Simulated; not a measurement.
## Formation energy of GdRuSi

Method: PBE with spin–orbit coupling; two-component spinors; PAW, 420 eV, 8×8×4 k-mesh, Gaussian smearing of 0.05 eV. The datasets are the program's generated set soft_2.

The chain of runs began from a cell as deposited in COD, expanded in volume.

Symmetry: P4/nmm, No. 129, tetragonal system. The conventional cell has a = 4.210 Å, b = 4.210 Å, c = 6.676 Å, α = 90.00°, β = 90.00°, γ = 90.00°. Around Gd (site symmetry 4mm) lie 4 Ru at 3.01 Å and 6 Si at 3.12 to 3.38 Å. Si (site symmetry 4mm) is surrounded by 4 Ru at 2.44 Å. Around Ru (site symmetry -4m2) lie 4 Si at 2.44 Å. (Neighbours are counted to 15 % beyond the shortest distance.)

The elements were computed in their standard states with the same datasets, cutoff and functional. The compound's run is ferromagnetic, with site spin moments Gd 6.71 μB. Total energies depend on the potentials used, so only differences within one code and one set of settings carry meaning.

Energy of the relaxed cell (6 atoms, smearing extrapolated to zero): -31721.668 eV. Elements, in eV/atom: Gd -9342.349, Si -635.812, Ru -5880.261.

What is the formation energy?

[-31721.668 − (2 × -9342.349 + 2 × -635.812 + 2 × -5880.261)] / 6 = -0.80 eV/atom, or -78 kJ per mole of atoms.

The value is for 0 K, without zero-point energy. A negative value shows stability against the elements alone, not against other compounds or structures.

Without a U the 4f levels of Gd lie too near the Fermi level, so their share of the states there, and what hangs on it, is overstated. Site moments are of spin, integrated over Gaussian weights of 0.5 Å, which gives about a tenth less on f atoms than spheres do. No antiparallel order was tried.

On the Gd 4f shell the spin moment is 6.83 μB and the orbital moment 0.07 μB, parallel to it, 6.90 μB net (projected on atomic orbitals, along the moments' axis).

The run behind this (6 atoms in its input, 3 SCF iterations) needed 3.4 min on 4 threads of Intel Xeon Platinum 8488C (Sapphire Rapids), with a peak memory of 2.9 GiB. Command: `dft run input.yaml --threads 4 --pin off --max-ram 8192MiB --backend cpu --events-out ev --progress --plain --runs-dir out`. The host was shared, and the program was a development build.
